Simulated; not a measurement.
Relaxed-ion elastic tensor of AlCl$_{3}$ in space group C2/m (No. 12; Al on 4g, Cl on 4i, Cl on 8j) in GPa (Voigt order), plane-wave PAW LDA; density 2.64 g/cm³, 21.00 Å³ per atom.

```
76.8  23.1   5.1   0.0   0.8   0.0
23.1  78.0   4.7   0.0  -1.3   0.0
 5.1   4.7  26.2   0.0  -0.4   0.0
 0.0   0.0   0.0   5.1   0.0  -1.3
 0.8  -1.3  -0.4   0.0   5.1   0.0
 0.0   0.0   0.0  -1.3   0.0  27.0
```

### Question
Is the crystal mechanically stable?

### Answer
Yes: the smallest eigenvalue of C is 5.0 GPa.

### Question
Work out the Voigt, Reuss and Hill averages.

### Answer
K_V = 27.5, K_R = 19.4, K_H = 23.4; G_V = 17.3, G_R = 9.4, G_H = 13.3 GPa.

### Question
Give Young's modulus, Poisson's ratio, Pugh's ratio and the universal anisotropy index.

### Answer
E = 9KG/(3K + G) = 33.6 GPa; ν = 0.26; K/G = 1.76 (near the Pugh limit of 1.75, no verdict); A_U = 5G_V/G_R + K_V/K_R − 6 = 4.66.

### Question
Estimate the sound speeds and the Debye temperature.

### Answer
v_l = √((K + 4G/3)/ρ) = 3950 m/s, v_t = √(G/ρ) = 2250 m/s, mean 2500 m/s; Θ = (h/k)(3n/4πV)^(1/3) v_m = 270 K.

### Question
Solve the Christoffel equation for the three sound speeds along x, y, z.

### Answer
Eigenvalues of C_ijkl n_j n_l equal ρv². In km/s, slowest first: x 1.39, 3.20, 5.40; y 1.38, 3.20, 5.44; z 1.39, 1.39, 3.15.

### Question
How much does each axis shrink under pressure?

### Answer
Linear compressibilities β_i = Σ_j S_ij (j = 1 to 3): x 8.1, y 8.3, z 35 per TPa.

The first step of the workflow began from a Materials Project structure, measured or hypothetical; the Crystallography Open Database files this formula in space group No. 12, but the cells were not matched. Its standing as an ambient phase is unchecked. The LDA relaxation kept the symmetry of its start; phonons on a q-mesh show no instability. A crystal of weakly bound layers computed without a dispersion correction: the cell and the soft elastic constants depend strongly on that.

Potentials: the earlier of the program's two PAW sets. The files were generated under PBE; for other functionals the program regenerates the frozen cores, and for LDA and PBEsol the local potential too.
